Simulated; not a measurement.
A starting guess for ZrGe:

```
CELL_PARAMETERS angstrom
      0.00000     2.96137     2.96137
      2.96137     0.00000     2.96137
      2.96137     2.96137     0.00000
ATOMIC_POSITIONS crystal
  Ge 0.00000 0.00000 0.00000
  Zr 0.50000 0.50000 0.50000
```

Q: What pressure does PBE (plane waves, PAW) find here?

A: -15.7 GPa.

Q: Cell and atoms are relaxed under the start's symmetry. What changes?

A: The volume shrinks by 20.9 % and the energy changes by -329 meV/atom; space group Fm-3m. Structure at the end of this first relaxation, on a coarse k-mesh:
```
CELL_PARAMETERS angstrom
      0.00000     2.73847     2.73847
      2.73847     0.00000     2.73847
      2.73847     2.73847     0.00000
ATOMIC_POSITIONS crystal
  Ge 0.00000 0.00000 0.00000
  Zr 0.50000 0.50000 0.50000
```

The cell is a constructed one: a structure type filled with these elements; neither database checked (COD, Materials Project) lists it. Whether it is the stable phase at ambient conditions was not checked. The cell was relaxed with PBE under the symmetry of its start; its stability against distortions is not shown here. The run is not spin-polarised.

Potentials: the later of the program's two PAW sets.
